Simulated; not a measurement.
## ScIn under strain

These are results of an electronic-structure code, DFT PBEsol, scalar-relativistic, plane waves, PAW, not measurements. Settings: 420 eV cutoff, 14×14×10 k-mesh, Gaussian smearing of 0.10 eV, collinear spin.

Starting point, cell and atoms relaxed:

```xyz
2
Lattice="3.1720 0.0000 0.0000 0.0000 3.1720 0.0000 0.0000 0.0000 4.2861" Properties=species:S:1:pos:R:3 pbc="T T T"
Sc    0.0000    0.0000    0.0000
In    1.5860    1.5860    2.1431
```

Deformation: c alone is stretched, the rest of the cell is held and the atoms relax, all within the symmetry that the strain leaves. Energies are extrapolated to zero smearing.

```tsv
strain (%)	ΔE (meV/atom)	a (Å)	b (Å)	c (Å)	moment (μB/cell)
-3.0	7.1	3.172	3.172	4.158	0.30
-2.0	3.2	3.172	3.172	4.200	0.33
-1.0	0.8	3.172	3.172	4.243	0.35
+0.0	0.0	3.172	3.172	4.286	0.36
+1.0	0.8	3.172	3.172	4.329	0.37
+2.0	3.2	3.172	3.172	4.372	0.39
+3.0	7.1	3.172	3.172	4.415	0.40
```

(1) What stiffness (1/V) d²E/dε² at zero strain does a cubic fit over all points give?

Answers

(1) A cubic fit gives (1/V) d²E/dε² = 117 GPa at zero strain (the elastic constant along c at held a and b).

Cost: 7 of the runs behind this (PBEsol single point; inputs of 2 atoms) took 23 to 33 s of wall time each (median 26 s), on one thread (processor not recorded). The program was a development build.
